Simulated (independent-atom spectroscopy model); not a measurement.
**Angle-resolved photoemission from 1.3 nm Be on InP**

Calculated: angle-resolved photoelectron peak ratio of a uniform film on a substrate, with effective attenuation lengths from TPP-2M inelastic mean free paths (nominal band gaps) corrected for elastic scattering by the single-scattering albedo, Dirac-Hartree-Slater cross sections, magic-angle geometry in the dipole approximation. Angles are from the surface normal. Film Be (1.78 g/cm³) on InP (4.81 g/cm³), photon energy 1486.7 eV, peaks Be 1s (film) and In 3d5/2 (substrate).

Attenuation lengths: 3.08 nm for the film peak in the film, 2.45 nm for the substrate peak in the film and 1.98 nm in the substrate.

The ratio is R = R∞·[1 − exp(−d/(L_f cos θ))]/exp(−d/(L_s cos θ)), with L_f and L_s the first two lengths and R∞ = 0.1379 the ratio of the bulk signals, which holds the third.

```
emission angle (°)  film/substrate ratio
                 0                0.0806
                10                0.0823
                20                0.0876
                30                0.0980
                40                 0.117
                45                 0.131
                50                 0.151
                55                 0.181
```
